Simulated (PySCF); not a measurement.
Data sheet of CH3BrF2Ge (SMILES [CH3][Ge]([F])([F])[Br])

```csv
quantity,value,level,conditions
dipole moment,3.24 D,"M06-2X/def2-TZVP, PySCF",[1]
dipole moment,3.11 D,"PBE/def2-TZVP, PySCF",[1]
highest occupied level,-10.26 eV,"M06-2X/def2-TZVP, PySCF",[1]
highest occupied level,-7.65 eV,"PBE/def2-TZVP, PySCF",[1]
mean static polarisability,56.5 bohr³,"M06-2X/def2-TZVP, PySCF",[1]
mean static polarisability,60.1 bohr³,"PBE/def2-TZVP, PySCF",[1]
orbital gap,10.49 eV,"M06-2X/def2-TZVP, PySCF",[1]
orbital gap,5.72 eV,"PBE/def2-TZVP, PySCF",[1]
```

[1] gas phase, geometry TPSSh-D3(BJ)/def2-SVP.

Levels differ between rows, so values are not all on one footing.
